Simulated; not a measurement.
W$_{2}$H$_{2}$NO$_{2}$:
```
CELL_PARAMETERS angstrom
      2.78219     0.00000     0.00000
     -1.39109     2.40944     0.00000
      0.00000     0.00000    42.00000
ATOMIC_POSITIONS crystal
  H  0.33333 0.66667 0.40642
  O  0.33333 0.66667 0.42957
  W  0.66667 0.33333 0.46448
  N  0.00000 0.00000 0.50000
  W  0.33333 0.66667 0.53552
  O  0.66667 0.33333 0.57043
  H  0.66667 0.33333 0.59358
```
The layer is periodic in x and y and isolated along z.

Relaxed with r²SCAN+D4. Special points in fractions of this cell's reciprocal vectors: Γ (0.000, 0.000, 0.000); M (0.500, 0.000, 0.000); K (0.333, 0.333, 0.000).

List the band energies nearest the Fermi level at these points for the unnamed program at the r²SCAN+D4 with spin–orbit coupling level (PAW).

In eV from the Fermi level; about four levels below and three above (degenerate sets whole), none deeper than 8.9 eV; points with the same levels are listed once.

| k | below | above |
|---|---|---|
| Γ | -0.27 -0.27 -0.25 -0.25 | 0.01 0.01 1.53 1.53 |
| M | -4.54 -4.54 -3.37 -3.37 | 1.60 1.60 2.22 2.22 |
| K | -0.67 -0.67 -0.42 -0.42 | 1.49 1.49 1.60 1.60 |

Space group P-3m1 (M2XT2 MXene (fcc sites)-type). The layer was typed in or built on a layer type; whether it exists free-standing was not checked. The cell was relaxed with r²SCAN+D4 under the symmetry of its start; whether a distortion lowers the energy is not shown. The workflow began spin-polarised and lost its moments. No Hubbard U is applied.

Potentials: the later of the program's two PAW sets.
